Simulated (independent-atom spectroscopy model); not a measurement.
X-ray reflectivity of GaAs / MgO

Model calculation of the specular X-ray reflectivity by Parratt recursion with Névot-Croce roughness and Henke factors; no beam divergence or background; θ is the grazing angle of incidence, not 2θ. Photon energy 8047.8 eV; layers from the top.

```
layer  density (g/cm³)  thickness (nm)  roughness of its top (nm)
 GaAs             4.93            3.54                       0.75
  MgO             3.58       substrate                       0.54
```

(θ (°), log₁₀ R): (0.100, -0.01), (0.150, -0.01), (0.200, -0.02), (0.250, -0.04), (0.300, -0.71), (0.350, -1.18), (0.400, -1.50), (0.450, -1.75), (0.500, -1.96), (0.550, -2.15), (0.600, -2.34), (0.650, -2.51), (0.700, -2.68), (0.750, -2.85), (0.800, -3.02), (0.850, -3.19), (0.900, -3.36), (0.950, -3.54), (1.000, -3.72), (1.050, -3.91), (1.100, -4.10), (1.150, -4.28), (1.200, -4.47), (1.250, -4.64), (1.300, -4.79), (1.350, -4.93), (1.400, -5.03), (1.450, -5.12), (1.500, -5.19), (1.550, -5.26), (1.600, -5.33), (1.650, -5.40), (1.700, -5.48), (1.750, -5.56), (1.800, -5.66), (1.850, -5.77), (1.900, -5.88), (1.950, -6.01), (2.000, -6.16), (2.050, -6.31), (2.100, -6.48), (2.150, -6.67), (2.200, -6.88), (2.250, -7.11), (2.300, -7.38), (2.350, -7.68), (2.400, -8.05), (2.450, -8.53)

The reflectivity stays below one half from 0.3° on. Away from its ends the grid shows no minima deeper than 0.02 in log₁₀ R, and log₁₀ R is -8.5 at 2.45°.
